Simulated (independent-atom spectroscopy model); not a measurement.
**Ion backscattering of NbNiTe₅**

Material: NbNiTe₅, density 6.752 g/cm³ (from a DFT-relaxed cell). Simulated ion backscattering from a thin film (Rutherford cross sections with L'Ecuyer screening, mean atomic weights, no energy loss or resonances); ideal resolution, and atoms about as light as the ion give no peak.

Conditions: 2 MeV ⁴He ions, scattering angle 160°.

```
energy (keV)  assignment  relative intensity  kinematic factor  cross section (b/sr)
        1534          Ni                 5.8            0.7672                  1.07
        1692          Nb                12.4            0.8460                  2.29
        1771          Te               100.0            0.8854                  3.68
```
